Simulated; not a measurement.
**HfO2 (Fm-3m), random displacements**

Computed with DFT LDA, scalar-relativistic, plane waves, PAW. Cutoff 420 eV, Γ-centred 6×6×6 k-points, Gaussian smearing of 0.05 eV. Spin–orbit coupling is left out, which matters for the heavy elements here. No spin polarisation. Energies are free energies at this smearing, counted from the undisturbed cell; pressure is positive in compression.

Reference structure (as given, not relaxed at this level; this fluorite-type form isn't the usual structure):

```
Hf O
1.0
     5.11500    0.00000    0.00000
     0.00000   -5.11500    0.00000
     0.00000    0.00000   -5.11500
Hf O
4 8
Direct
  0.00000 0.50000 0.50000
  0.50000 0.00000 0.50000
  0.50000 0.50000 0.00000
  0.00000 0.00000 0.00000
  0.25000 0.25000 0.25000
  0.75000 0.75000 0.25000
  0.75000 0.25000 0.75000
  0.25000 0.75000 0.75000
  0.75000 0.75000 0.75000
  0.25000 0.25000 0.75000
  0.25000 0.75000 0.25000
  0.75000 0.25000 0.25000
```

The atoms are displaced (Å, in the unstrained cell):

| atom | ux | uy | uz |
| --- | --- | --- | --- |
| Hf1 | -0.077 | -0.035 | 0.079 |
| Hf2 | 0.121 | 0.082 | 0.005 |
| Hf3 | -0.134 | 0.188 | 0.151 |
| Hf4 | -0.014 | -0.046 | 0.082 |
| O5 | -0.049 | -0.141 | -0.312 |
| O6 | -0.052 | 0.065 | -0.079 |
| O7 | -0.045 | -0.052 | 0.173 |
| O8 | 0.041 | -0.058 | -0.169 |
| O9 | 0.148 | -0.027 | -0.243 |
| O10 | 0.014 | 0.172 | 0.120 |
| O11 | -0.033 | -0.161 | 0.080 |
| O12 | 0.082 | 0.013 | 0.112 |

Strain (Voigt, engineering shear): (0.0312, 0.0139, 0.0110, 0.0406, 0.0021, -0.0039).

Q: What are the energy change, the stress and the forces?

A: ΔE = 246.1 meV/atom; stress (xx, yy, zz, yz, xz, xy; compression positive) (-26.80, -20.37, -16.43, -1.20, -0.33, 0.55) GPa; gap on the mesh 2.91 eV.
```tsv
atom	Fx (eV/Å)	Fy	Fz
Hf1	0.42	-0.39	0.63
Hf2	-1.20	-0.03	0.62
Hf3	0.08	-1.28	-1.11
Hf4	0.67	1.00	-1.14
O5	1.78	-0.14	3.83
O6	-0.20	-0.32	-1.47
O7	-0.35	-0.15	-0.49
O8	1.38	2.29	2.22
O9	-1.29	0.30	1.88
O10	-0.15	-1.60	-4.02
O11	-0.24	-0.09	-1.43
O12	-0.92	0.41	0.48
```

Cost: 1 run of about 3.2 core-minutes, on Arm Neoverse V1 (shared hosts).